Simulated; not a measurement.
Starting cell, TiO₂ (rutile):

```
TiO2
1.0
    4.64343     0.00000     0.00000
    0.00000     4.64343     0.00000
    0.00000     0.00000     2.96381
Ti O
2 4
Direct
  0.00000   0.00000   0.00000
  0.50000   0.50000   0.50000
  0.30513   0.30513   0.00000
  0.80513   0.19487   0.50000
  0.19487   0.80513   0.50000
  0.69487   0.69487   0.00000
```

The atoms are displaced by Q × the pattern below (from a DFPT mode at Γ, largest move 1; Q in Å), at fixed cell.

| atom | x | y | z |
|---|---|---|---|
| Ti1 | 0.000 | 0.000 | -0.668 |
| Ti2 | 0.000 | 0.000 | -0.668 |
| O3 | 0.000 | 0.000 | 1.000 |
| O4 | 0.000 | 0.000 | 1.000 |
| O5 | 0.000 | 0.000 | 1.000 |
| O6 | 0.000 | 0.000 | 1.000 |

Method: PBE (plane waves to 420 eV, PAW, scalar-relativistic). k mesh 7×7×11 (Γ-centred), fixed occupations. TiO2 is run without spin polarisation. TiO2 was relaxed with its symmetry unable to fall. ΔE is measured from the undisplaced structure.

```
Q (Å)   ΔE (meV/cell)
------  -------------
-0.110           31.7
-0.092           10.0
-0.073           -0.1
-0.055           -2.9
-0.037           -2.3
-0.018           -0.7
0.000             0.0
0.018            -0.7
0.037            -2.3
0.055            -2.9
0.073            -0.1
0.092            10.0
0.110            31.7
```

Question: Is this a single well or a double well?

Answer: A double well: the undisplaced structure is a maximum between two minima.

Question: By a smooth curve, how deep is the well, measured from the undisplaced structure?

Answer: 3.0 meV/cell, cell held fixed.

Question: By a smooth curve through the points, how far does the most displaced atom move to reach the deepest minimum?

Answer: 0.052 Å from zero.

(A displaced cell: forces are minus the slopes of the energy, force constants its curvatures, and phonons follow from these.)
